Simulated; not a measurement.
Input file for the program:

Input:
```yaml
crystal:
  lattice:
    - [0.0, 2.0804290236, 2.0804290236]
    - [2.0804290236, 0.0, 2.0804290236]
    - [2.0804290236, 2.0804290236, 0.0]
  atoms:
    - { symbol: Co, position: [0.0, 0.0, 0.0] }
    - { symbol: N, position: [0.25, 0.25, 0.25] }
kpoints:
  mp_grid: { grid: [17, 17, 17] }
basis: { xc_grid: 2 }
hamiltonian:
  xc: lda
  pseudopotentials: { kind: paw }
scf:
  occupations: { method: gaussian, width: 0.05 }
relax:
  f_tol: 0.002
  max_steps: 60
  cell: { stress_tol: 0.03 }
output: { eigenvalues: true }
```

Output (shortened):

```
Pseudopotential: Co, paw, valence charge 17
Pseudopotential: N, paw, valence charge 5
Functional definition: SPW92
Crystal: 2 atoms, lattice volume = 18.009 Å³
Basis set: ecut = 420 eV, 339 PW (Γ), exchange–correlation on 40×40×40 points (8 copies of the dense FFT grid, shifted against one another)
Bands: 15, of which v1, the nominal top of the filled ones, is band 11 counted from 1 (10 counted from 0)
Symmetry: 24 space group operations
Space group: F-43m (ITA 216), of the structure as read, at distance tolerance 2.6e-5 Å
k-points: 165 of 4913 (time reversal used)
SCF iter   1: F=—  HF=-5436.802729 eV  |F-HF|=—  |Δ(HF+E_count)|=         —  Δρ=1.91e-2  dr2=2.91e-2  ethr=1.77e-3  ⟨swp⟩=5.7  Hψ=11582  notcnv=0
preconditioner: auto → none
SCF iter   2: F=—  HF=-5436.794504 eV  |F-HF|=—  |Δ(HF+E_count)|=   8.22e-3  Δρ=8.00e-3  dr2=7.21e-3  ethr=1.32e-4  ⟨swp⟩=3.0  Hψ=5500  notcnv=0  defer=46
SCF iter   3: F=—  HF=-5436.792427 eV  |F-HF|=—  |Δ(HF+E_count)|=   2.08e-3  Δρ=2.14e-3  dr2=5.76e-4  ethr=3.28e-5  ⟨swp⟩=2.1  Hψ=3799  notcnv=0  defer=46
SCF iter   4: F=—  HF=-5436.792364 eV  |F-HF|=—  |Δ(HF+E_count)|=   6.34e-5  Δρ=4.58e-4  dr2=2.56e-5  ethr=2.62e-6  ⟨swp⟩=1.0  Hψ=2429  notcnv=0  defer=46
SCF iter   5: F=—  HF=-5436.792364 eV  |F-HF|=—  |Δ(HF+E_count)|=   3.04e-7  Δρ=3.46e-5  dr2=1.10e-7  ethr=1.16e-7  ⟨swp⟩=1.3  Hψ=2767  notcnv=0  defer=46
SCF iter   6: F=-5436.792364 eV  HF=-5436.792364 eV  |F-HF|=1.27e-9  |Δ(HF+E_count)|=   1.04e-8  Δρ=4.69e-6  dr2=1.28e-9  ethr=4.55e-10  ⟨swp⟩=6.2  Hψ=10964  notcnv=0
SCF 1 converged in 6 iterations: F = -5436.792364 eV  dr2 = 1.28e-9
relax step   1: F+E_penalty+E_count = -5436.79236408 eV  Δ(F+E_penalty+E_count) = +0.000e0 eV  max|allowed force component| = 1.342e-16 eV/Å  Δτ_max = 0.0000 Å  P = +0.133 GPa  Ω = 18.009 Å³  (6 SCF iters, dr2 threshold 1.00e-7 eV, accepted)
Crystal: 2 atoms, lattice volume = 18.013 Å³
iter 1 solved again at ethr=3.02e-9 eV; its pass at ethr=3.10e-3 eV (dr2=6.64e-7 eV) is discarded
SCF iter   1: F=—  HF=-5436.792343 eV  |F-HF|=—  |Δ(HF+E_count)|=         —  Δρ=6.92e-5  dr2=7.29e-7  ethr=3.02e-9  ⟨swp⟩=2.8  Hψ=13958  notcnv=0
preconditioner: auto → none
SCF iter   2: F=—  HF=-5436.792343 eV  |F-HF|=—  |Δ(HF+E_count)|=   1.01e-7  Δρ=3.09e-5  dr2=1.39e-7  ethr=3.02e-9  ⟨swp⟩=1.0  Hψ=2476  notcnv=0
iter 3 did not close the SCF: its close was put off for the readings that it lacked (scf_convergence_deferred on its scf_iter line)
SCF iter   3: F=-5436.792343 eV  HF=-5436.792343 eV  |F-HF|=7.72e-10  |Δ(HF+E_count)|=   1.82e-8  Δρ=3.96e-6  dr2=1.14e-9  ethr=6.32e-10  ⟨swp⟩=1.1  Hψ=2554  notcnv=0
iter 4 did not close the SCF: its close was put off for the readings that it lacked (scf_convergence_deferred on its scf_iter line)
SCF iter   4: F=-5436.792343 eV  HF=-5436.792343 eV  |F-HF|=2.46e-11  |Δ(HF+E_count)|=  1.83e-10  Δρ=1.14e-6  dr2=5.88e-11  ethr=5.19e-12  ⟨swp⟩=2.0  Hψ=3582  notcnv=0
iter 5 did not close the SCF: its close was put off for the readings that it lacked (scf_convergence_deferred on its scf_iter line)
SCF iter   5: F=-5436.792343 eV  HF=-5436.792343 eV  |F-HF|=0.00e0  |Δ(HF+E_count)|=  1.73e-11  Δρ=9.79e-8  dr2=5.64e-13  ethr=1.00e-12  ⟨swp⟩=1.0  Hψ=2475  notcnv=0
SCF iter   6: F=-5436.792343 eV  HF=-5436.792343 eV  |F-HF|=0.00e0  |Δ(HF+E_count)|=  1.82e-12  Δρ=1.43e-8  dr2=7.62e-15  ethr=1.00e-12  ⟨swp⟩=1.0  Hψ=5610  notcnv=0
SCF 2 converged in 6 iterations: F = -5436.792343 eV  dr2 = 7.62e-15
relax step   2: F+E_penalty+E_count = -5436.79234289 eV  Δ(F+E_penalty+E_count) = +2.119e-5 eV  max|allowed force component| = 7.170e-17 eV/Å  Δτ_max = 0.0000 Å  P = +0.066 GPa  Ω = 18.013 Å³  energy of the carried Pulay correction = -2.364e-5 eV  (6 SCF …
Crystal: 2 atoms, lattice volume = 18.017 Å³
iter 1 solved again at ethr=3.06e-9 eV; its pass at ethr=3.10e-3 eV (dr2=6.73e-7 eV) is discarded
SCF iter   1: F=—  HF=-5436.792321 eV  |F-HF|=—  |Δ(HF+E_count)|=         —  Δρ=7.07e-5  dr2=7.42e-7  ethr=3.06e-9  ⟨swp⟩=2.8  Hψ=13911  notcnv=0
preconditioner: auto → none
SCF iter   2: F=—  HF=-5436.792320 eV  |F-HF|=—  |Δ(HF+E_count)|=   9.92e-8  Δρ=3.08e-5  dr2=1.38e-7  ethr=3.06e-9  ⟨swp⟩=1.0  Hψ=2475  notcnv=0
iter 3 did not close the SCF: its close was put off for the readings that it lacked (scf_convergence_deferred on its scf_iter line)
SCF iter   3: F=-5436.792320 eV  HF=-5436.792320 eV  |F-HF|=6.02e-10  |Δ(HF+E_count)|=   1.83e-8  Δρ=3.65e-6  dr2=9.26e-10  ethr=6.28e-10  ⟨swp⟩=1.1  Hψ=2575  notcnv=0
iter 4 did not close the SCF: its close was put off for the readings that it lacked (scf_convergence_deferred on its scf_iter line)
SCF iter   4: F=-5436.792320 eV  HF=-5436.792320 eV  |F-HF|=3.37e-11  |Δ(HF+E_count)|=  1.28e-10  Δρ=1.03e-6  dr2=5.57e-11  ethr=4.21e-12  ⟨swp⟩=2.1  Hψ=3633  notcnv=0
iter 5 did not close the SCF: its close was put off for the readings that it lacked (scf_convergence_deferred on its scf_iter line)
SCF iter   5: F=-5436.792320 eV  HF=-5436.792320 eV  |F-HF|=9.09e-13  |Δ(HF+E_count)|=  1.00e-11  Δρ=1.02e-7  dr2=3.71e-13  ethr=1.00e-12  ⟨swp⟩=1.0  Hψ=2475  notcnv=0
SCF iter   6: F=-5436.792320 eV  HF=-5436.792320 eV  |F-HF|=9.09e-13  |Δ(HF+E_count)|=  1.82e-12  Δρ=1.46e-8  dr2=8.86e-15  ethr=1.00e-12  ⟨swp⟩=1.0  Hψ=5610  notcnv=0
SCF 3 converged in 6 iterations: F = -5436.792320 eV  dr2 = 8.86e-15
relax step   3: F+E_penalty+E_count = -5436.79232043 eV  Δ(F+E_penalty+E_count) = +2.246e-5 eV  max|allowed force component| = 3.701e-17 eV/Å  Δτ_max = 0.0000 Å  P =  0.000 GPa  Ω = 18.017 Å³  energy of the carried Pulay correction = -4.690e-5 eV  (6 SCF …
Crystal: 2 atoms, lattice volume = 18.017 Å³
iter 1 solved again at ethr=3.67e-8 eV; its pass at ethr=3.10e-3 eV (dr2=8.08e-6 eV) is discarded
SCF iter   1: F=—  HF=-5436.792350 eV  |F-HF|=—  |Δ(HF+E_count)|=         —  Δρ=1.85e-6  dr2=9.90e-11  ethr=3.67e-8  ⟨swp⟩=3.0  Hψ=18967  notcnv=0
preconditioner: auto → none
SCF iter   2: F=—  HF=-5436.792343 eV  |F-HF|=—  |Δ(HF+E_count)|=   6.51e-6  Δρ=1.68e-6  dr2=2.05e-10  ethr=1.00e-12  ⟨swp⟩=3.1  Hψ=5755  notcnv=0
SCF iter   3: F=—  HF=-5436.792343 eV  |F-HF|=—  |Δ(HF+E_count)|=  1.18e-11  Δρ=3.77e-7  dr2=9.43e-12  ethr=1.00e-12  ⟨swp⟩=1.2  Hψ=2618  notcnv=0
iter 4 did not close the SCF: its close was put off for the readings that it lacked (scf_convergence_deferred on its scf_iter line)
SCF iter   4: F=-5436.792343 eV  HF=-5436.792343 eV  |F-HF|=4.55e-12  |Δ(HF+E_count)|=  9.09e-13  Δρ=1.40e-7  dr2=1.61e-12  ethr=1.00e-12  ⟨swp⟩=1.0  Hψ=2475  notcnv=0
iter 5 did not close the SCF: its close was put off for the readings that it lacked (scf_convergence_deferred on its scf_iter line)
SCF iter   5: F=-5436.792343 eV  HF=-5436.792343 eV  |F-HF|=1.82e-12  |Δ(HF+E_count)|=  1.82e-12  Δρ=3.48e-8  dr2=9.37e-14  ethr=1.00e-12  ⟨swp⟩=1.0  Hψ=2475  notcnv=0
iter 6 did not close the SCF: its close was put off for the readings that it lacked (scf_convergence_deferred on its scf_iter line)
SCF iter   6: F=-5436.792343 eV  HF=-5436.792343 eV  |F-HF|=2.73e-12  |Δ(HF+E_count)|=  9.09e-13  Δρ=2.00e-8  dr2=4.60e-14  ethr=1.00e-12  ⟨swp⟩=1.0  Hψ=2475  notcnv=0
iter 7 did not close the SCF: its close was put off for the readings that it lacked (scf_convergence_deferred on its scf_iter line)
SCF iter   7: F=-5436.792343 eV  HF=-5436.792343 eV  |F-HF|=1.82e-12  |Δ(HF+E_count)|=  1.82e-12  Δρ=9.96e-9  dr2=1.28e-14  ethr=1.00e-12  ⟨swp⟩=1.0  Hψ=2475  notcnv=0
SCF iter   8: F=-5436.792343 eV  HF=-5436.792343 eV  |F-HF|=1.82e-12  |Δ(HF+E_count)|=  9.09e-13  Δρ=2.73e-9  dr2=8.78e-16  ethr=1.00e-12  ⟨swp⟩=2.0  Hψ=6709  notcnv=0
SCF 4 converged in 8 iterations: F = -5436.792343 eV  dr2 = 8.78e-16
relax step   4: F+E_penalty+E_count = -5436.79234309 eV  Δ(F+E_penalty+E_count) = -2.266e-5 eV  max|allowed force component| = 3.932e-17 eV/Å  Δτ_max = 0.0000 Å  P = +0.004 GPa  Ω = 18.017 Å³  stress off target by 4.06e-3 GPa  SCF on the basis re-selected at …
basis re-selected at this cell: Δ(F+E_penalty+E_count) = -2.266e-5 eV, ΔP = +0.004 GPa vs the last step
the relaxation is at rest under the 24 symmetry operations that the run kept from its start: a minimum is not shown …
SCF converged after 8 iterations
Stability not checked: this state was not tested for a lower state beside it, because too few of the mixer's solves of this state at the end of the SCF gave a …
Free energy (F): -5436.792343 eV
Harris-Foulkes:  -5436.792343 eV  (|F-HF|=1.82e-12)
Internal energy: -5436.790328 eV  (E = F + TS)
E sigma→0 (E₀):  -5436.791335 eV
Entropy (-TS):   -0.002015 eV (-1.008 meV/atom)
Fermi energy:    15.014923 eV
--- Per-component energies (eV) ---
  E_band       = -292.117261
  E_kinetic    = 585.324026
  E_local      = -3436.078845  (includes V_loc(G=0)·N_el)
  E_nonlocal   = 506.472958
  E_hartree    = 1420.162146
  E_xc         = -217.265795
  E_vxc        = -280.860216  (∫ρ·V_xc dr)
  E_paw        = -1569.277328  (= ΣΔE_a)
  E_vpaw       = -507.299661  (= ΣTr[D̂ρ^β])
  E_aug_tail   = 0.000187  (compensation charges beyond the density's cutoff)
  E_ewald      = -2726.625971
  E_core_change = 0.498295  (= ΣΔE_core)
  E_smearing   = -0.002015  (= −TS)
  E_closure    =  0.000000  (closes the sum)
  Σ components = -5436.792343   (vs F -5436.792343, Δ=0.00e0)
  [band-id]    e_kinetic+e_local+e_nonlocal+2·e_hartree+e_vxc+e_vpaw+e_augmentation_tail = -292.117259   (vs E_band -292.117261, Δ=1.45e-6)
--- Forces (eV/Å), atoms counted from 1 ---
  atom   1  Co     0.00000000     0.00000000     0.00000000
  atom   2  N      0.00000000     0.00000000     0.00000000
  max |Σ_I F_I| component: 2.78e-16 eV/Å
--- Stress (GPa, compression-positive) ---
        0.004061       0.000000       0.000000
        0.000000       0.004061       0.000000
        0.000000       0.000000       0.004061
  P = ⅓ Tr σ = 0.0041 GPa (0.041 kbar)
--- Band table (eV; the first three rows and the last of 165) ---
  k-point 0: bands = ["-80.1132", "-43.7965", "-43.7965", "-43.7965", "-2.5552", "8.6839", "8.6839", "8.6839", "12.9485", "12.9485", "18.3710", "18.3710", "18.3710", "19.0806", "30.8128"]
  k-point 1: bands = ["-80.1129", "-43.7988", "-43.7968", "-43.7968", "-2.5020", "8.6219", "8.7060", "8.7060", "12.9368", "12.9368", "18.1524", "18.3304", "18.3304", "19.3066", "30.4349"]
  k-point 2: bands = ["-80.1123", "-43.8054", "-43.7978", "-43.7978", "-2.3471", "8.4523", "8.7677", "8.7677", "12.9089", "12.9089", "17.6593", "18.2100", "18.2100", "19.8158", "29.5270"]
  k-point 164: bands = ["-80.1043", "-43.8482", "-43.8373", "-43.8224", "-0.1838", "7.8784", "9.2419", "10.2778", "11.8850", "12.8426", "13.8291", "14.5032", "15.7469", "24.2508", "27.6160"]
--- Relaxed structure (3 steps of the walk, 3 accepted, 1 SCFs on fresh bases) ---
  F+E_penalty+E_count = -5436.79234309 eV   max|allowed force component| = 3.932e-17 eV/Å   (the final SCF, on the basis selected at the relaxed cell)
  cell:  # Å, volume = 18.0168 Å³
    - [0.0, 2.0807302808920913, 2.0807302808920913]
    - [2.0807302808920913, 0.0, 2.0807302808920913]
    - [2.0807302808920913, 2.0807302808920913, 0.0]
  atoms:
    - { symbol: Co, position: [0.0, 0.0, 0.0] }
    - { symbol: N, position: [0.24999999999999997, 0.24999999999999997, 0.24999999999999997] }
```

Cost: around 23 core-seconds (rough) on shared cores.

The workflow started from a Materials Project entry (that database holds measured and hypothetical structures alike); the Crystallography Open Database copy checked does not list it. Whether it is the stable phase at ambient conditions was not checked. The cell was relaxed with LDA under the symmetry of its start; its stability against distortions is not shown here. No spin polarisation was allowed.

Potentials: the later of the program's two PAW sets.

The program is a plane-wave DFT code.
